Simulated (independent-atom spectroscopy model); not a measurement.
Model calculation of the angle-resolved photoelectron peak ratio of a uniform film on a substrate, with effective attenuation lengths from TPP-2M inelastic mean free paths (nominal band gaps) corrected for elastic scattering by the single-scattering albedo, Dirac-Hartree-Slater cross sections, magic-angle geometry in the dipole approximation. Angles are from the surface normal. Film IrO₂ (11.17 g/cm³) on Si (2.33 g/cm³), photon energy 1253.6 eV, peaks Ir 4d5/2 (film) and Si 2s (substrate).

Attenuation lengths: 1.13 nm for the film peak in the film, 1.27 nm for the substrate peak in the film and 2.33 nm in the substrate.

Problem. The model is R = R∞·[1 − exp(−d/(L_f cos θ))]/exp(−d/(L_s cos θ)), with L_f and L_s the lengths of the film and substrate peaks in the film, and R∞ = 3.026 the ratio of the two bulk signals. How thick is the film?

| emission angle (°) | film/substrate ratio |
| --- | --- |
| 0 | 23.2 |
| 10 | 24.0 |
| 20 | 27.0 |
| 30 | 33.2 |
| 40 | 46.8 |
| 45 | 59.6 |
| 50 | 81.5 |
| 55 | 123 |

Solution. d = 2.7 nm. At normal emission 1 − exp(−d/L_f) = 0.908 and exp(−d/L_s) = 0.118, which gives R ≈ 23.2.
